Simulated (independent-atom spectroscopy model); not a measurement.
Simulated: angle-resolved photoelectron peak ratio of a uniform film on a substrate, with effective attenuation lengths from TPP-2M inelastic mean free paths (nominal band gaps) corrected for elastic scattering by the single-scattering albedo, Dirac-Hartree-Slater cross sections, magic-angle geometry in the dipole approximation. Angles are from the surface normal. Film CdTe (5.67 g/cm³) on Si (2.33 g/cm³), photon energy 5414.7 eV, peaks Te 2p3/2 (film) and Si 1s (substrate).

Attenuation lengths: 1.77 nm for the film peak in the film, 4.97 nm for the substrate peak in the film and 6.42 nm in the substrate.

Task: The model is R = R∞·[1 − exp(−d/(L_f cos θ))]/exp(−d/(L_s cos θ)), with L_f and L_s the lengths of the film and substrate peaks in the film, and R∞ = 0.6054 the ratio of the two bulk signals. How thick is the film?

```tsv
emission angle (°)	film/substrate ratio
0	1.38
10	1.40
20	1.48
30	1.63
40	1.90
45	2.12
50	2.43
55	2.90
```

Result: d = 4.5 nm. At normal emission 1 − exp(−d/L_f) = 0.922 and exp(−d/L_s) = 0.404, which gives R ≈ 1.38.
